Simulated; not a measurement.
EuO:
```xyz
2
Lattice="0.0000 2.4841 2.4841 2.4841 0.0000 2.4841 2.4841 2.4841 0.0000" Properties=species:S:1:pos:R:3 pbc="T T T"
Eu     0.0000     0.0000     0.0000
O      2.4841     2.4841     2.4841
```
The run started spin-polarised and ended ferromagnetic.

Relaxed with DFT-PBEsol with PAW potentials. Indices refer to the conventional cell of Fm-3m, a = b = c = 4.968 Å, α = β = γ = 90.00°.

Q: Simulate the powder diffraction pattern (Mo Kα, λ = 0.71073 Å; lines above 1 %) up to 2θ = 45°.

A: Simulated powder pattern, Mo Kα, λ = 0.71073 Å (kinematic, ideal powder, no thermal factors, no anomalous dispersion; the 30 strongest lines at most, above 1 %, up to 2θ = 45°):

```csv
2θ (°),d (Å),I/Imax (%),hkl
14.23,2.868,100,(111)
16.45,2.484,81,(200)
23.34,1.757,61,(220)
27.45,1.498,53,(311)
28.69,1.434,22,(222)
33.25,1.242,10,(400)
36.33,1.140,23,(331)
37.31,1.111,28,(420)
41.02,1.014,20,(422)
43.64,0.956,16,(511)+(333)
```

Symmetry was held in the PBEsol relaxation. Spin order of the final state: ferromagnetic, chosen from 4 collinear starts compared on coarse meshes (ties went to the first, and starts can fall back to one state), not a proven ground state. Textbook magnetic order: ferromagnetic. Caveat: open 4f shells can settle in a state that is not the lowest. No Hubbard U is applied: the run comes out metallic, whereas real EuO is a semiconductor, and its lattice constant is too small, so the lines lie at higher angles than in a measured pattern. Spin–orbit coupling is left out wherever it is not named.

Potentials: the later of the program's two PAW sets.
